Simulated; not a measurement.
AlN:
```yaml
crystal:
  lattice:
    - [0.00000, 2.01522, 2.01522]
    - [2.01522, 0.00000, 2.01522]
    - [2.01522, 2.01522, 0.00000]
  atoms:
    - { symbol: Al, position: [0.50000, 0.50000, 0.50000] }
    - { symbol: N, position: [0.00000, 0.00000, 0.00000] }
```

Relaxed with HSE06. Special points in fractions of this cell's reciprocal vectors: Γ (0.000, 0.000, 0.000); X (0.500, 0.000, 0.500); U (0.625, 0.250, 0.625); K (0.375, 0.375, 0.750); L (0.500, 0.500, 0.500); W (0.500, 0.250, 0.750).

Problem. List the band energies nearest the valence-band maximum at these points for the unnamed program at the HSE06 level (PAW).

Solution. In eV from the valence-band maximum; up to three levels below and two above (degenerate sets whole), none deeper than 8.9 eV; … stands for higher levels left out; points with the same levels are listed once.

```csv
k,below,above
Γ,0.00 0.00 0.00,7.35 …
X,-8.07 -3.07 -3.07,6.14 6.52 …
U,-7.12 -5.91 -2.53,7.35 10.95 …
L,-1.20 -1.20,7.61 …
W,-6.22 -6.22 -4.20,9.86 …
```

Space group Fm-3m (rock salt). This is a known high-pressure phase of the composition, computed here at zero pressure and temperature. Symmetry was held in the HSE06 relaxation; its stability against distortions is not shown here. The structure was reached from a hypothetical cinnabar-type cell, which turned into rock salt in a first relaxation with PBEsol; the volume fell by 17 % from that start, nearly all of it before the HSE06 relaxation. The hybrid was solved on a 9×9×9 mesh and along the path; its band edges are the extreme levels among these.

Potentials: the later of the program's two PAW sets.
